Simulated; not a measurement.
CsSnI$_{3}$:
```cif
data_Cs4I12Sn4
_chemical_formula_sum 'Cs4 I12 Sn4'
_space_group_name_H-M_alt 'Pnma'
_space_group_IT_number 62
_space_group_name_Hall '-P 2ac 2n'
_cell_length_a 10.60746
_cell_length_b 4.77404
_cell_length_c 17.94737
_cell_angle_alpha 90.000
_cell_angle_beta 90.000
_cell_angle_gamma 90.000
loop_
_space_group_symop_operation_xyz
  'x, y, z'
  '-x, -y, -z'
  '-x+1/2, -y, z+1/2'
  'x+1/2, y, -z+1/2'
  'x+1/2, -y+1/2, -z+1/2'
  '-x+1/2, y+1/2, z+1/2'
  '-x, y+1/2, -z'
  'x, -y+1/2, z'
loop_
_atom_site_label
_atom_site_type_symbol
_atom_site_symmetry_multiplicity
_atom_site_Wyckoff_symbol
_atom_site_fract_x
_atom_site_fract_y
_atom_site_fract_z
_atom_site_occupancy
Cs1 Cs 4 c 0.08423 0.25000 0.33048 1
I1 I 4 c 0.47245 0.25000 0.38406 1
I2 I 4 c 0.33289 0.25000 0.00106 1
I3 I 4 c 0.20604 0.25000 0.70801 1
Sn1 Sn 4 c 0.15752 0.75000 0.06193 1
```

Relaxed at zero pressure with the unnamed program at the r²SCAN level (PAW).

Question: The volume is lowered by 6 % and shape and atoms relax at that volume. What pressure results, and how do the axes share the change?

Answer: 1.0 GPa; a -2.5 %, b -1.8 %, c -1.8 %; the energy rises by 8 meV/atom.

Question: The gap sampled on the k-mesh is 2.38 eV before. And after?

Answer: 2.34 eV.

Question: Give the new structure.

Answer: 
Space group Pnma (No. 62); a = 10.3436 Å, b = 4.6870 Å, c = 17.6223 Å, α = β = γ = 90.00°

```csv
atom,site,symmetry,x,y,z
Cs,4c,.m.,0.0851,0.2500,0.3309
I,4c,.m.,0.4666,0.2500,0.3809
I,4c,.m.,0.3348,0.2500,0.0007
I,4c,.m.,0.2042,0.2500,0.7094
Sn,4c,.m.,0.1548,0.7500,0.0619
```

The phase is kept; no other phase was compared at this pressure.

The cell was relaxed with r²SCAN under the symmetry of its start. Spin–orbit coupling is left out wherever it is not named.

Potentials: the later of the program's two PAW sets.
